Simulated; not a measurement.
## Settings compared: LaCo2B2

Input:

```yaml
crystal:
  lattice:
    - [0.0, 3.727159, 0.0]
    - [3.727159, 0.0, 0.0]
    - [1.863579, 1.863579, -4.663655]
  atoms:
    - { symbol: B, position: [0.38, 0.38, 0.24] }
    - { symbol: B, position: [0.62, 0.62, 0.76] }
    - { symbol: La, position: [0.0, 0.0, 0.0] }
    - { symbol: Co, position: [0.75, 0.25, 0.5] }
    - { symbol: Co, position: [0.25, 0.75, 0.5] }
  symmetry: { tolerance: 0.0003 }
kpoints:
  mp_grid: { grid: [5, 5, 5], shift: [0, 0, 0] }
magnetization:
  spin_polarized: false
scf:
  occupations: { method: fermi_dirac }
hamiltonian:
  pseudopotentials: { kind: paw }
  xc: r2scan
basis:
  ecutwfc: 500
output:
  forces: true
  stress: true
  eigenvalues: true
```

Run with:

```bash
dft run input.yaml --threads 1 --pin off --max-ram 2560MiB --backend cpu --events-out ev --progress --plain --runs-dir out
```

Origin of the cell: a known structure type with other elements, at an estimated volume, so it need not be a known compound.

The smearing width isn't typed, so it takes its default of 0.1 eV.

Output of this run (shortened):

```
Pseudopotentials: kind: paw
Pseudopotential: B, paw, valence charge 3, recommended cutoff 500 eV (meta_gga), B.paw
Pseudopotential: La, paw, valence charge 11, recommended cutoff 500 eV (meta_gga), La.paw
Pseudopotential: Co, paw, valence charge 17, recommended cutoff 500 eV (meta_gga), Co.paw
Functional definition: r2SCAN
  exchange = r2scan_x(k0 = k0, k1 = k1, a1 = a1)
  correlation = r2scan_c
Crystal: 5 atoms, lattice volume = 64.786 Å³
Basis set: ecut = 500 eV, 1653 PW (Γ), exchange–correlation on 120×120×160 points (64 copies of the dense FFT grid, shifted against one another)
Bands: 31, of which v1, the nominal top of the filled ones, is band 26 counted from 1 (25 counted from 0)
Symmetry: 16 space group operations
[… 11 lines left out …]
Initial density: superposition of atomic densities (neutral atoms: chi_scale 0, normalization atom), corrected by the library's trained network
Functional: x = r2scan, c = r2scan; τ floored in thin density (d = 2e-4 eV/Å³)
SCF iter   1: F=—  HF=-16841.320715 eV  Δρ=4.15e-2  dr2=1.12e0  dr2_τ=1.51e-1
SCF iter   2: F=—  HF=-16841.606815 eV  Δρ=6.52e-2  dr2=1.91e0  dr2_τ=1.91e-2
SCF iter   3: F=—  HF=-16841.459988 eV  Δρ=1.73e-2  dr2=1.16e-1  dr2_τ=1.97e-2
SCF iter   4: F=—  HF=-16841.440754 eV  Δρ=1.09e-2  dr2=5.68e-2  dr2_τ=1.16e-3
SCF iter   5: F=—  HF=-16841.439056 eV  Δρ=1.27e-3  dr2=1.65e-3  dr2_τ=5.07e-5
SCF iter   6: F=—  HF=-16841.438943 eV  Δρ=9.95e-4  dr2=7.84e-4  dr2_τ=1.02e-5
SCF iter   7: F=—  HF=-16841.438942 eV  Δρ=9.41e-4  dr2=5.24e-4  dr2_τ=5.63e-6
SCF iter   8: F=—  HF=-16841.438913 eV  Δρ=6.17e-5  dr2=1.44e-6  dr2_τ=7.23e-8
SCF iter   9: F=—  HF=-16841.438930 eV  Δρ=4.04e-5  dr2=6.72e-7  dr2_τ=3.02e-8
SCF iter  10: F=—  HF=-16841.438930 eV  Δρ=1.73e-5  dr2=1.50e-7  dr2_τ=2.81e-9
SCF iter  11: F=-16841.438930 eV  HF=-16841.438930 eV  Δρ=3.16e-6  dr2=5.02e-9  dr2_τ=6.27e-10
SCF 1 converged in 11 iterations: F = -16841.438930 eV  dr2 = 5.02e-9
SCF converged after 11 iterations
Free energy (F): -16841.438930 eV
Harris-Foulkes:  -16841.438930 eV  (|F-HF|=2.67e-9)
Internal energy: -16841.365532 eV  (E = F + TS)
E sigma→0 (E₀):  -16841.402231 eV
Entropy (-TS):   -0.073398 eV (-14.680 meV/atom)
Fermi energy:    14.426190 eV
--- Per-component energies (eV) ---
  E_band       = -612.682684
  E_kinetic    = 1193.435169
  E_local      = -8095.691319  (includes V_loc(G=0)·N_el)
  E_nonlocal   = 1029.027088
  E_hartree    = 3501.935524
  E_xc         = -509.068184
  E_vxc        = -700.921356  (∫ρ·V_xc dr)
  E_paw        = -8644.826812  (= ΣΔE_a)
  E_vpaw       = -1083.665648  (= ΣTr[D̂ρ^β])
  E_aug_tail   = 0.000063  (compensation charges beyond the density's cutoff)
  E_vtau       = 41.269473  (kinetic-family band-sum trace: ∫τ·v_τ [+ j·A + Jᵃ·Aᵃ] dr)
  E_ewald      = -5315.618276
  E_core_change = -0.558784  (= ΣΔE_core)
  E_smearing   = -0.073398  (= −TS)
  Σ components = -16841.438930   (vs F -16841.438930, Δ=0.00e0)
--- Forces (eV/Å), atoms counted from 1 ---
  atom   1  B     -0.000000    -0.000000    -2.208687
  atom   2  B      0.000000     0.000000     2.208687
  atom   3  La     0.000000     0.000000     0.000000
  atom   4  Co    -0.000000    -0.000000    -0.000000
  atom   5  Co     0.000000     0.000000     0.000000
  max |Σ_I F_I| component: 8.67e-19 eV/Å
--- Stress (GPa, compression-positive) ---
       -9.155409      -0.000000      -0.000000
       -0.000000      -9.155409      -0.000000
       -0.000000      -0.000000     -12.016968
  P = ⅓ Tr σ = -10.1093 GPa (-101.093 kbar)
```

The same input was run again with these changes:

1. `scf.n_extra_bands` default → 32; `crystal.symmetry` { tolerance: 0.0003 } → { detect: false }
2. `hamiltonian.xc` r2scan → lda
3. `kpoints.mp_grid.grid` [5, 5, 5] → [8, 8, 8]
4. `accuracy` default → medium; `scf.eigensolver.kind` default → davidson; `basis.precision` default → f64

```
 run        end  SCF iterations  P (GPa)  max force component (eV/Å)  moment (μB)  ΔE(σ→0) (meV/atom)
base  converged              11   -10.11                       2.209            –                   0
   1  converged              12   -10.11                       2.209            –                0.00
   2  converged               7   -18.13                       2.059            –                   –
   3  converged              11   -10.10                       2.168            –                4.06
   4  converged              11   -10.11                       2.209            –                0.00
```

Energies are compared only where functional, datasets, charge and starting cell are the same.

Caveats of the base run: no spin polarisation, so a magnetic state may lie lower; no spin-orbit coupling, though heavy elements are present; the k mesh is coarse if the cell is a metal.

Time of the base run: 10 s on 1 thread of Arm Neoverse V1, with other jobs on the host, peak memory 0.53 GiB, from the program's own first density.
